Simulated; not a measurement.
TePt (Pmma), relaxed with PBEsol (plane waves, PAW): a = 3.601 Å, b = 3.494 Å, c = 7.234 Å, α = 90.00°, β = 90.00°, γ = 90.00°.

| Item | Value |
|---|---|
| ΔH_f (eV/atom) | -0.05 |

Task: The same phase is relaxed and computed with r²SCAN in the same code. What are the cell and these values now?

Result: a = 3.5873 Å, b = 3.5226 Å, c = 7.8029 Å, α = β = γ = 90.00°.

ΔH_f (eV/atom): -0.08

Typed or built starts, not in the databases checked: TePt, Pmma (Pt on 2e, Te on 2f). All cells were relaxed under the symmetry of their starts (and spin orders); stability against distortions was not tested throughout. Named crystals with no word on spin ran without spin polarisation. Spin–orbit coupling is left out wherever it is not named.

Potentials: the earlier of the program's two PAW sets. The files were generated under PBE; for other functionals the program regenerates the frozen cores, and for LDA and PBEsol the local potential too.

The program is a plane-wave DFT code.

Formation energies count from the lowest solids of the elements computed at the same level, not from gases.
